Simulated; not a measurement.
Simulated powder pattern, Cu Kα, λ = 1.54184 Å (kinematic, ideal powder, no thermal factors, no anomalous dispersion; the 30 strongest lines at most, above 1 %, up to 2θ = 90°):

| 2θ (°) | I/Imax (%) |
|---|---|
| 33.27 | 100 |
| 38.60 | 10 |
| 43.38 | 45 |
| 51.86 | 26 |
| 55.74 | 2.1 |
| 63.02 | 25 |
| 66.48 | 16 |
| 69.85 | 4.6 |
| 73.15 | 23 |
| 79.60 | 6.2 |
| 82.77 | 1.5 |

The pattern belongs to a structure relaxed with the unnamed program at the LDA level (PAW).

The compound is Hf3N4.

**Question.** Give the crystal system and the lattice parameters.

**Answer.** cubic, I-43d; a = 6.597 Å.

The cell was relaxed with LDA under the symmetry of its start. The run is not spin-polarised. Scalar-relativistic: spin–orbit coupling is off unless named, which matters more the heavier the elements.

Potentials: the later of the program's two PAW sets.
